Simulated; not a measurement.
Input file for the program:

Input:
```yaml
crystal:
  lattice:
    - [2.5557560015, 0.0, 0.0]
    - [-1.2778780007, 2.2357066901, 0.0]
    - [0.0, 0.0, 26.0]
  periodic: [true, true, false]
  atoms:
    - { symbol: Pt, position: [0.0, 0.0, 0.5] }
kpoints:
  mp_grid: { grid: [30, 30, 1] }
hamiltonian:
  xc: r2scan
  dispersion: d4
  pseudopotentials: { kind: paw }
scf:
  occupations: { method: gaussian, width: 0.1 }
relax:
  f_tol: 0.005
  max_steps: 150
output:
  eigenvalues: true
  stress: true
  write_potential: true
  volumetric_format: []
```

Output (shortened):

```
WARN output.stress: scf.convergence.dr2_threshold = 1e-7 eV (the SCF's general default) is looser than the 1e-10 eV advised for a printed stress (1e-10 eV for …
Pseudopotential: Pt, paw, valence charge 18
Functional definition: r2SCAN
Crystal: 1 atoms, lattice volume = 148.562 Å³
Basis set: ecut = 500 eV, 3807 PW (Γ), exchange–correlation on 80×80×768 points (64 copies of the dense FFT grid, shifted against one another)
Bands: 13, of which v1, the nominal top of the filled ones, is band 9 counted from 1 (8 counted from 0)
Symmetry: 8 space group operations
Space group: Cmmm (ITA 65), of the structure as read, at distance tolerance 5.3e-5 Å
k-points: 241 of 900
SCF iter   1: F=—  HF=-12535.928368 eV  |F-HF|=—  |Δ(HF+E_count)|=         —  Δρ=5.50e-3  dr2=3.75e-2  dr2_τ=2.33e-2  ethr=1.77e-3  ⟨swp⟩=11.7  Hψ=30316  notcnv=0
preconditioner: auto → LDOS
SCF iter   2: F=—  HF=-12535.938071 eV  |F-HF|=—  |Δ(HF+E_count)|=   9.70e-3  Δρ=4.09e-3  dr2=2.21e-2  dr2_τ=4.17e-3  ethr=2.08e-4  ⟨swp⟩=4.3  Hψ=10691  notcnv=0  defer=22
SCF iter   3: F=—  HF=-12535.933842 eV  |F-HF|=—  |Δ(HF+E_count)|=   4.23e-3  Δρ=3.67e-4  dr2=2.45e-4  dr2_τ=1.25e-5  ethr=1.23e-4  ⟨swp⟩=3.5  Hψ=7355  notcnv=0  defer=22
SCF iter   4: F=—  HF=-12535.934144 eV  |F-HF|=—  |Δ(HF+E_count)|=   3.02e-4  Δρ=2.05e-4  dr2=3.86e-5  dr2_τ=1.19e-5  ethr=1.36e-6  ⟨swp⟩=3.4  Hψ=7733  notcnv=0  defer=22
SCF iter   5: F=—  HF=-12535.934223 eV  |F-HF|=—  |Δ(HF+E_count)|=   7.90e-5  Δρ=4.25e-5  dr2=1.80e-6  dr2_τ=4.14e-7  ethr=2.15e-7  ⟨swp⟩=3.9  Hψ=7280  notcnv=0  defer=22
SCF iter   6: F=—  HF=-12535.934227 eV  |F-HF|=—  |Δ(HF+E_count)|=   3.23e-6  Δρ=1.99e-5  dr2=3.38e-7  dr2_τ=1.88e-7  ethr=1.00e-8  ⟨swp⟩=3.8  Hψ=7356  notcnv=0  defer=22
SCF iter   7: F=-12535.934227 eV  HF=-12535.934227 eV  |F-HF|=3.31e-8  |Δ(HF+E_count)|=   7.40e-8  Δρ=7.97e-6  dr2=4.97e-8  dr2_τ=1.60e-8  ethr=5.56e-10  ⟨swp⟩=23.8  Hψ=36912  notcnv=0
SCF 1 converged in 7 iterations: F = -12535.934227 eV  dr2 = 4.97e-8
relax step   1: F+E_penalty+E_count = -12535.93422658 eV  Δ(F+E_penalty+E_count) = +0.000e0 eV  max|allowed force component| = 0.000e0 eV/Å  Δτ_max = 0.0000 Å  (7 SCF iters, accepted)
Crystal: 1 atoms, lattice volume = 148.562 Å³
iter 1 solved again at ethr=2.78e-10 eV; its pass at ethr=3.10e-3 eV (dr2=5.00e-8 eV) is discarded
SCF iter   1: F=—  HF=-12535.934227 eV  |F-HF|=—  |Δ(HF+E_count)|=         —  Δρ=7.97e-6  dr2=4.98e-8  dr2_τ=1.60e-8  ethr=2.78e-10  ⟨swp⟩=1.0  Hψ=18421  notcnv=0
preconditioner: auto → LDOS
SCF iter   2: F=-12535.934227 eV  HF=-12535.934227 eV  |F-HF|=2.81e-8  |Δ(HF+E_count)|=   1.12e-8  Δρ=6.03e-6  dr2=4.93e-8  dr2_τ=9.08e-9  ethr=2.77e-10  ⟨swp⟩=19.5  Hψ=35664  notcnv=0
SCF 2 converged in 2 iterations: F = -12535.934227 eV  dr2 = 4.93e-8
WARN: The output density's exchange-correlation potential varies sharply where the density is thin …
SCF converged after 2 iterations
Free energy (F): -12535.934227 eV
Harris-Foulkes:  -12535.934227 eV  (|F-HF|=2.81e-8)
Internal energy: -12535.927825 eV  (E = F + TS)
E sigma→0 (E₀):  -12535.931026 eV
Entropy (-TS):   -0.006401 eV (-6.401 meV/atom)
Fermi energy:    -6.589603 eV
--- Per-component energies (eV) ---
  E_band       = -667.938041
  E_kinetic    = 637.624102
  E_local      = -32091.503722  (includes V_loc(G=0)·N_el)
  E_nonlocal   = 201.972098
  E_hartree    = 15599.092433
  E_xc         = -249.507873
  E_vxc        = -337.170892  (∫ρ·V_xc dr)
  E_paw        = -9480.295249  (= ΣΔE_a)
  E_vpaw       = -298.985093  (= ΣTr[D̂ρ^β])
  E_aug_tail   = 0.000150  (compensation charges beyond the density's cutoff)
  E_vtau       = 21.957233  (kinetic-family band-sum trace: ∫τ·v_τ [+ j·A + Jᵃ·Aᵃ] dr)
  E_ewald      = 12847.002749
  E_disp       = -0.081018  (pairwise vdW)
  E_core_change = -0.231494  (= ΣΔE_core)
  E_smearing   = -0.006401  (= −TS)
  E_closure    = 0.000000  (closes the sum)
  Σ components = -12535.934227   (vs F -12535.934227, Δ=0.00e0)
  [band-id]    e_kinetic+e_local+e_nonlocal+2·e_hartree+e_vxc+e_vpaw+e_augmentation_tail+e_vtau = -667.921259   (vs E_band -667.938041, Δ=1.68e-2)
--- Forces (eV/Å), atoms counted from 1 ---
  atom   1  Pt     0.00000000     0.00000000     0.00000000
  max |Σ_I F_I| component: 0.0 eV/Å
--- 2D stress c σ (N/m, compression-positive) ---
        1.952400       0.000000       0.000000
        0.000000       0.776642       0.000000
        0.000000       0.000000       0.000000
  P = ½ c Tr σ = 1.3645 N/m
--- Band table (eV; the first three rows and the last of 241) ---
  k-point 0: bands = ["-106.5531", "-59.9810", "-59.9804", "-59.6392", "-14.9404", "-10.0628", "-9.8257", "-9.1561", "-6.1780", "-6.1322", "-4.7758", "-0.0457", "0.2097"]
  k-point 1: bands = ["-106.5523", "-59.9900", "-59.9833", "-59.6380", "-14.8823", "-10.0939", "-9.7840", "-9.1380", "-6.3711", "-6.1430", "-4.5818", "-0.0134", "0.2454"]
  k-point 2: bands = ["-106.5499", "-60.0185", "-59.9898", "-59.6343", "-14.7105", "-10.1819", "-9.6595", "-9.0842", "-6.7856", "-6.1749", "-4.1630", "0.0837", "0.3521"]
  k-point 240: bands = ["-106.4761", "-60.7143", "-60.3448", "-59.5181", "-11.4589", "-10.2363", "-9.6780", "-8.2207", "-7.2412", "-1.5227", "3.0312", "5.2137", "5.5570"]
--- Relaxed structure (1 steps of the walk, 1 accepted, 0 SCFs on fresh bases) ---
  F+E_penalty+E_count = -12535.93422658 eV   max|allowed force component| = 0.000e0 eV/Å
  cell:  # Å, volume = 148.5619 Å³
    - [2.5557560015, -2.857878425614486e-11, 0.0]
    - [-1.277878000725, 2.2357066901142892, 0.0]
    - [0.0, 0.0, 26.0]
  atoms:
    - { symbol: Pt, position: [0.0, 0.0, 0.49999999999999994] }
```

Cost: very roughly 150 CPU-seconds on shared cores.

This run is a variant of the relaxed cell: strain -1 % along x, +0 % along y, atoms relaxed.

The layer was typed in or built on a layer type; whether it exists free-standing was not checked. It is flat by the symmetry kept, and was run without spin polarization or spin–orbit coupling. The strained cell keeps its size and symmetry.

Potentials: the later of the program's two PAW sets.

The program is a plane-wave DFT code.
